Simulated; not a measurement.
## Zr2F: a first pass over candidate cells

Method: DFT PBE, scalar-relativistic, plane waves, PAW. Each cell gets a short relaxation within its symmetry: 420 eV, a coarse mesh through Γ, smearing of 0.2 eV, at most 16 steps to 0.08 eV/Å and 0.8 GPa. No spin polarisation. Energies are free energies per atom, good to about 0.1 eV/atom between metallic cells, end volumes are rough, and groups of ends are read at 0.1 Å.

The candidates are structure types from databases with the species swapped, cells proposed by chemical analogy and random cells on Wyckoff sites, with guessed sizes.

```
 #                       made from            sites  V start (Å³/atom)
 1             ErGa2 cell (P6/mmm)      Zr 2d; F 1a               14.9
 2           random sites (I4/mmm)      Zr 4c; F 2a               15.7
 3           random sites (P6/mmm)      Zr 2d; F 1b               15.4
 4               Ag2F cell (P-3m1)      Zr 2d; F 1a               12.6
 5             random sites (Immm)  Zr 2c, 2a; F 2b               14.9
 6             random sites (Cmmm)      Zr 4e; F 2a               15.6
 7               Cu2O cell (Pn-3m)      Zr 4b; F 2a               16.9
 8           random sites (P4/mmm)  Zr 4j; F 1b, 1d               14.5
 9           random sites (I4/mmm)      Zr 4d; F 2a               16.6
10             random sites (Cmmm)      Zr 4i; F 2a               16.1
11              Mg2Cd cell (P-62m)  Zr 3f, 1b; F 2d               16.8
12      proposed by analogy (Pbcn)      Zr 8d; F 4c               14.7
13  proposed by analogy (I4_1/amd)      Zr 8e; F 4a               14.7
14             random sites (P4mm)  Zr 1b, 1a; F 1a               17.3
15  proposed by analogy (P6_3/mmc)      Zr 4f; F 2a               15.4
16               random sites (P2)      Zr 2e; F 1a               15.7
17      proposed by analogy (R-3m)      Zr 6c; F 3a               14.7
18              Ag2S cell (Cmc2_1)  Zr 4a, 4a; F 4a               15.1
19                NbS2 cell (R-3m)      Zr 6c; F 3a               13.6
20             Pr2Sb cell (I4/mmm)  Zr 4c, 4e; F 4e               16.1
21           Zr2Al cell (P6_3/mmc)  Zr 2a, 2d; F 2c               18.9
22             random sites (Fmm2)      Zr 8b; F 4a               15.8
23  proposed by analogy (P4_2/mnm)      Zr 4f; F 2a               14.7
24                VPt2 cell (Immm)      Zr 4i; F 2a               14.2
25             random sites (Cmmm)      Zr 4i; F 2d               17.2
26               LiMg2 cell (Cmcm)      Zr 8g; F 4c               20.2
27            random sites (P-3m1)  Zr 3e, 1a; F 2d               16.0
28            random sites (Fd-3m)     Zr 16d; F 8a               16.8
29             Zr2Au cell (I4/mmm)      Zr 4e; F 2a               17.3
30             random sites (Immm)      Zr 4j; F 2a               18.5
31             random sites (C2/m)      Zr 4e; F 2b               15.1
32           random sites (P6/mmm)      Zr 2e; F 1a               16.9
33               SmZn2 cell (Imma)      Zr 8h; F 4e               16.4
34           random sites (P6/mmm)  Zr 1b, 3f; F 2d               18.6
35     proposed by analogy (P-3m1)      Zr 2d; F 1a               14.8
36             Zr2Co cell (I4/mcm)      Zr 8h; F 4a               18.8
37             random sites (P2/m)      Zr 2j; F 1f               16.5
38             random sites (Cmcm)  Zr 4b, 4a; F 4c               15.9
```

Question: Which candidates end lowest after the short relaxation, and how do the others rank?

Answer: The lowest end has space group R-3m (No. 166) and 17.5 Å³/atom; candidates 17 and 19 both fall into it. The lowest start before relaxing, candidate 7, ends close behind. 5 other ends lie within 0.1 eV/atom of it, so the top isn't resolved yet.

```
 #  E start (eV/atom)  E end (eV/atom)  end group  V end (Å³/atom)       finished  same end as
19               0.67             0.00       R-3m             17.5            yes            -
17               0.35             0.00       R-3m             17.6            yes           19
26               0.85             0.01       Cmcm             21.8  stopped early            -
13               0.32             0.01   I4_1/amd             17.2            yes            -
35               0.32             0.03      P-3m1             17.5            yes            -
 4               1.05             0.03      P-3m1             17.5            yes           35
12               0.29             0.04       Pbcn             17.5            yes            -
 7               0.23             0.06      Pn-3m             19.7            yes            -
23               0.39             0.12   P4_2/mnm             17.8            yes            -
14               4.23             0.13     P4/mmm             17.5            yes            -
32               9.72             0.15     P6/mmm             20.1            yes            -
36               0.33             0.17     I4/mcm             17.5            yes            -
29               0.28             0.17     I4/mmm             17.9            yes            -
24               1.34             0.17     I4/mmm             17.9            yes           29
15               0.79             0.25   P6_3/mmc             18.0            yes            -
34               1.09             0.26     P6/mmm             17.4            yes            -
18               0.74             0.26       Cmcm             18.7            yes            -
37               2.01             0.27       Cmmm             18.9  stopped early            -
16               1.75             0.29       P2/m             18.5  stopped early            -
20               0.84             0.32     I4/mmm             18.6  stopped early            -
27               2.01             0.40     P6/mmm             17.4  stopped early            -
30               0.97             0.42       Immm             18.2  stopped early            -
 6               0.91             0.44       Cmmm             19.9            yes            -
38               4.96             0.45       Fmmm             20.1            yes            -
22               1.69             0.47       Fmmm             20.1            yes           38
 5               1.14             0.48       Immm             20.0            yes            -
 2               1.80             0.48     I4/mmm             20.0            yes            5
25               1.84             0.56       Cmmm             20.5            yes            -
31               9.62             0.57       C2/m             17.6  stopped early            -
33               2.23             0.58       Imma             21.7            yes            -
10               1.72             0.60       Cmmm             22.5            yes            -
11               0.82             0.75      P-62m             19.0            yes            -
 8               5.38             0.79     P4/mmm             17.7  stopped early            -
 9               0.95             0.81      Fm-3m             18.7            yes            -
21               0.93             0.93   P6_3/mmc             18.9            yes            -
 3               2.55             1.16     P6/mmm             20.3            yes            -
 1               3.12             1.43     P6/mmm             20.9            yes            -
28               1.78             1.47      Fd-3m             21.9            yes            -
```

Energies count from the lowest end; groups are read at 0.1 Å. Cells stopped early, at the step cap or the time limit, are upper bounds. Ends are matched loosely, so a merged end can be a slightly distorted copy, and ends listed apart can be strained forms of one structure.

A magnetic state wasn't ruled out in cells without spin, among them R-3m, P-3m1. The runs shown took about 62 CPU minutes on Intel(R) Xeon(R) Processor @ 2.50GHz (Skylake/Cascade Lake), a shared host. Some candidate types were left out of the draw beforehand, so a known form may be missing.
